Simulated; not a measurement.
A starting guess for GaSb:

```yaml
crystal:
  lattice:
    - [4.16396, 0.00000, 0.00000]
    - [-2.08198, 3.60610, 0.00000]
    - [0.00000, 0.00000, 5.80354]
  atoms:
    - { symbol: Ga, position: [0.00000, 0.00000, 0.00000] }
    - { symbol: Ga, position: [0.00000, 0.00000, 0.50000] }
    - { symbol: Sb, position: [0.33333, 0.66667, 0.25000] }
    - { symbol: Sb, position: [0.66667, 0.33333, 0.75000] }
```

Question: What pressure does r²SCAN in a plane-wave PAW code find here?

Answer: 8.7 GPa.

Question: Cell and atoms are relaxed under the start's symmetry. What changes?

Answer: The volume grows by 9.7 % and the energy changes by -100 meV/atom; space group P6_3/mmc. Structure at the end of this first relaxation, on a coarse k-mesh:
```yaml
crystal:
  lattice:
    - [3.97482, 0.00000, 0.00000]
    - [-1.98741, 3.44230, 0.00000]
    - [0.00000, 0.00000, 6.98534]
  atoms:
    - { symbol: Ga, position: [0.00000, 0.00000, 0.00000] }
    - { symbol: Ga, position: [0.00000, 0.00000, 0.50000] }
    - { symbol: Sb, position: [0.33333, 0.66667, 0.25000] }
    - { symbol: Sb, position: [0.66667, 0.33333, 0.75000] }
```

The start of the workflow was typed in or built on a structure type; neither database checked (COD, Materials Project) lists it. It is not the phase usual at ambient conditions (space group No. 216). The r²SCAN relaxation kept the symmetry of its start; its stability against distortions is not shown here. Spin–orbit coupling is left out wherever it is not named.

Potentials: the earlier of the program's two PAW sets. The files were generated under PBE; for other functionals the program regenerates the frozen cores, and for LDA and PBEsol the local potential too.
